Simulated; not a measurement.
Pm (simple cubic, space group No. 221) under volume change, plane-wave PAW r²SCAN, scaled uniformly.

```tsv
V (Å³/atom)	E − E(relaxed) (meV/atom)	P (GPa)
31.590	24.1	2.69
32.631	10.1	1.64
33.673	2.4	0.76
34.714	0.0	0.00
35.756	2.2	-0.66
36.797	8.3	-1.21
37.838	17.8	-1.69
```

Question: What does a third-order Birch–Murnaghan fit give for V₀, B₀ and B′?

Answer: V₀ = 34.71 Å³/atom, B₀ = 23.4 GPa, B′ = 4.2.

Space group Pm-3m (simple cubic). A made-up cell: these elements were put on the sites of a structure type; neither database checked (COD, Materials Project) lists it. It is not the phase usual at ambient conditions (space group No. 194). The cell was relaxed with r²SCAN under the symmetry of its start; whether a distortion lowers the energy is not shown. Magnetic state: ferromagnetic, the only order run, not a proven ground state. The cell computed holds one magnetic atom, so no antiferromagnetic order was within reach. The 4f shell is in the valence, and the state reached may lie above the lowest one. Other orbital occupations within this spin state were not tried. No Hubbard U is applied. Scalar-relativistic: spin–orbit coupling is off unless named, which matters more the heavier the elements.

Potentials: the later of the program's two PAW sets.
